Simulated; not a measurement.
An unnamed-code run. Input:

Unnamed-code input:
```yaml
crystal:
  lattice:
    - [3.4696525362, 0.0, 0.0]
    - [0.0, 4.1063674943, 0.0]
    - [0.0, 0.0, 5.8749705116]
  atoms:
    - { symbol: Ca, position: [0.0, 0.1443040687, 0.7021710309] }
    - { symbol: Ca, position: [0.0, 0.8556959313, 0.2021710309] }
    - { symbol: F, position: [0.5, 0.0885129396, 0.9795322146] }
    - { symbol: F, position: [0.5, 0.9114870604, 0.4795322146] }
    - { symbol: F, position: [0.0, 0.6325749008, 0.8512967545] }
    - { symbol: F, position: [0.0, 0.3674250992, 0.3512967545] }
kpoints:
  mp_grid: { grid: [8, 7, 5] }
basis: { xc_grid: 2 }
hamiltonian:
  xc: pbesol
  pseudopotentials: { paw: { folder: ./paw }, kind: paw }
scf:
  occupations: { method: gaussian, width: 0.01 }
relax:
  f_tol: 0.002
  max_steps: 60
  cell: { stress_tol: 0.015 }
output: { eigenvalues: true }
```

Output (shortened):

```
Relaxation: its limit of steps is 60 (relax.max_steps)
Pseudopotentials: kind: paw
Pseudopotential: Ca, paw, valence charge 10
Pseudopotential: F, paw, valence charge 7
Functional definition: PBEsol
Crystal: 6 atoms, lattice volume = 83.705 Å³
Basis set: ecut = 420 eV, 1625 PW (Γ), exchange–correlation on 48×60×80 points (8 copies of the dense FFT grid, shifted against one another)
Bands: 30, of which v1, the nominal top of the filled ones, is band 24 counted from 1 (23 counted from 0)
Symmetry: 4 space group operations
Space group: Pmc21 (ITA 26), of the structure as read, at distance tolerance 4.4e-5 Å
k-points: 60 of 280 (time reversal used)
PAW frozen core: Ca, regenerated for the run's functional, and the local potential with it
PAW frozen core: F, regenerated for the run's functional, and the local potential with it
Initial density: superposition of atomic densities (chi_scale 0.1, normalization cell, long waves kept (reshape's long-wave potential 0.01 eV rms))
Initial wavefunctions: pseudopotential atomic-orbital guess
Eigensolver: davidson
Functional: x = pbesol(κ = 0.804, μ = 0.12345679012345678), c = pbesol(β = 0.046)
all-band conjugate gradients solve this SCF's bands
SCF 1 converged in 10 iterations: F = -6800.658148 eV  dr2 = 1.13e-8
relax step   1: F+E_penalty+E_count = -6800.65814834 eV  Δ(F+E_penalty+E_count) = +0.000e0 eV  max|allowed force component| = 3.786e-3 eV/Å  Δτ_max = 0.0000 Å  P = -0.011 GPa  Ω = 83.705 Å³  (10 SCF iters, dr2 threshold 1.00e-7 eV, accepted)
density extrapolation: transplant  |δρ|_rms = 5.883e-2 e/Å³  SAD shift = 1.078e-3 e/Å³
Crystal: 6 atoms, lattice volume = 83.694 Å³
Initial density: handed on by an earlier stage of this run
Initial wavefunctions: those handed on with the density
SCF 2 converged in 5 iterations: F = -6800.658174 eV  dr2 = 8.84e-10
relax step   2: F+E_penalty+E_count = -6800.65817438 eV  Δ(F+E_penalty+E_count) = -2.604e-5 eV  max|allowed force component| = 2.255e-3 eV/Å  Δτ_max = 0.0004 Å  P = -0.001 GPa  Ω = 83.694 Å³  energy of the carried Pulay correction = +2.314e-5 eV  (5 SCF …
density extrapolation: transplant  |δρ|_rms = 5.883e-2 e/Å³  SAD shift = 7.847e-4 e/Å³
Crystal: 6 atoms, lattice volume = 83.693 Å³
SCF 3 converged in 6 iterations: F = -6800.658175 eV  dr2 = 2.00e-11
relax step   3: F+E_penalty+E_count = -6800.65817540 eV  Δ(F+E_penalty+E_count) = -1.014e-6 eV  max|allowed force component| = 4.784e-4 eV/Å  Δτ_max = 0.0004 Å  P = +0.001 GPa  Ω = 83.693 Å³  energy of the carried Pulay correction = +2.331e-5 eV  (6 SCF …
Crystal: 6 atoms, lattice volume = 83.693 Å³
Initial wavefunctions: pseudopotential atomic-orbital guess (no wavefunctions were taken with the density)
SCF 4 converged in 5 iterations: F = -6800.658143 eV  dr2 = 5.90e-13
relax step   4: F+E_penalty+E_count = -6800.65814278 eV  Δ(F+E_penalty+E_count) = +3.262e-5 eV  max|allowed force component| = 4.794e-4 eV/Å  Δτ_max = 0.0000 Å  P = +0.000 GPa  Ω = 83.693 Å³  stress off target by 2.26e-3 GPa  SCF on the basis re-selected at …
SCF converged after 5 iterations
Stability not checked: this state was not tested for a lower state beside it, because too few of the mixer's solves of this state at the end of the SCF gave a …
Free energy (F): -6800.658143 eV
Harris-Foulkes:  -6800.658143 eV  (|F-HF|=0.00e0)
Internal energy: -6800.658143 eV  (E = F + TS)
E sigma→0 (E₀):  -6800.658143 eV
Fermi energy:    6.302265 eV
--- Per-component energies (eV) ---
  E_band       = -394.812294
  E_kinetic    = 1301.222636
  E_local      = -3712.917679  (includes V_loc(G=0)·N_el)
  E_nonlocal   = 531.918944
  E_hartree    = 1315.903043
  E_xc         = -559.805811
  E_vxc        = -711.764016  (∫ρ·V_xc dr)
  E_paw        = -2479.533802  (= ΣΔE_a)
  E_vpaw       = -435.081064  (= ΣTr[D̂ρ^β])
  E_aug_tail   = 0.002801  (compensation charges beyond the density's cutoff)
  E_ewald      = -3197.855634
  E_core_change = 0.407360  (= ΣΔE_core)
  E_smearing   =  0.000000  (= −TS)
  E_closure    = 0.000000  (closes the sum)
  Σ components = -6800.658143   (vs F -6800.658143, Δ=0.00e0)
--- Forces (eV/Å), atoms counted from 1 ---
  atom   1  Ca     0.00000000    -0.00024682    -0.00029819
  atom   2  Ca     0.00000000     0.00024682    -0.00029819
  atom   3  F      0.00000000    -0.00011237     0.00047932
  atom   4  F      0.00000000     0.00011237     0.00047932
  atom   5  F      0.00000000     0.00030729    -0.00018133
  atom   6  F      0.00000000    -0.00030729    -0.00018133
  max |Σ_I F_I| component: 4.16e-7 eV/Å
--- Stress (GPa, compression-positive) ---
        0.001035       0.000000       0.000000
        0.000000       0.002258       0.000000
        0.000000       0.000000      -0.001873
  P = ⅓ Tr σ = 0.0005 GPa (0.005 kbar)
  The stress holds the Pulay correction. Without it, at fixed plane waves, as pw.x and ABINIT print it: P = -0.3341 GPa
  The stress includes an estimate of the error left by incomplete SCF convergence (largest component 0.0000 GPa).
--- Band table (eV; the first three rows and the last of 60) ---
  k-point 0: bands = ["-33.2154", "-33.1268", "-17.4237", "-16.8874", "-16.4368", "-16.3713", "-14.2713", "-14.2391", "-14.1887", "-14.1633", "-14.0577", "-13.6189", "0.5621", "0.8586", "0.9354", "1.0291", "1.4489", "1.5917", "1.8579", "2.3556", "2.6904", …
  k-point 1: bands = ["-33.2070", "-33.1354", "-17.3774", "-16.9440", "-16.4319", "-16.3778", "-14.2611", "-14.2315", "-14.1837", "-14.1737", "-14.0192", "-13.6590", "0.6828", "0.9237", "0.9531", "1.0673", "1.4067", "1.5599", "1.7364", "2.1909", "2.6966", …
  k-point 2: bands = ["-33.1850", "-33.1577", "-17.2517", "-17.0866", "-16.4163", "-16.3950", "-14.2343", "-14.2122", "-14.2009", "-14.1914", "-13.9058", "-13.7667", "0.9506", "0.9955", "1.0931", "1.1690", "1.2986", "1.4383", "1.5673", "1.8228", "2.7116", …
  k-point 59: bands = ["-33.1459", "-33.1255", "-17.0570", "-17.0456", "-16.9638", "-16.8650", "-14.3715", "-14.1994", "-14.1888", "-13.9821", "-13.6488", "-13.5096", "0.4597", "0.7081", "0.7911", "0.9240", "1.4589", "1.6549", "1.8012", "1.9297", "2.1823", …
  band table: 30 of 30 bands, residual norms ≤ 1.0e-3 eV
--- Relaxed structure (3 steps of the walk, 3 accepted, 1 SCFs on fresh bases) ---
  F+E_penalty+E_count = -6800.65814278 eV   max|allowed force component| = 4.794e-4 eV/Å   (the final SCF, on the basis selected at the relaxed cell)
to start a new deck from the relaxed geometry:
  cell:  # Å, volume = 83.6935 Å³
    - [3.469495712263339, 0.0, 0.0]
    - [0.0, 4.105581356393266, 0.0]
    - [0.0, 0.0, 5.875577144845917]
  atoms:
    - { symbol: Ca, position: [0.0, 0.14410352465570342, 0.7021483222116323] }
    - { symbol: Ca, position: [0.0, 0.8558964753442965, 0.20214832221163223] }
    - { symbol: F, position: [0.5, 0.08850248482559539, 0.9794791103246505] }
    - { symbol: F, position: [0.5, 0.9114975151744045, 0.47947911032465057] }
    - { symbol: F, position: [0.0, 0.6324669856924615, 0.8513725674637169] }
    - { symbol: F, position: [0.0, 0.36753301430753843, 0.3513725674637171] }
```

Cost: very roughly 26 core-seconds on shared cores.

Space group Pmc2_1. The first step of the workflow began from a Materials Project structure, measured or hypothetical; the Crystallography Open Database copy checked does not list it. It is not the phase usual at ambient conditions (space group No. 225). Symmetry was held in the PBEsol relaxation; whether a distortion lowers the energy is not shown.

Potentials: the earlier of the program's two PAW sets. The files were generated under PBE; for other functionals the program regenerates the frozen cores, and for LDA and PBEsol the local potential too.

The unnamed code is a plane-wave DFT program.
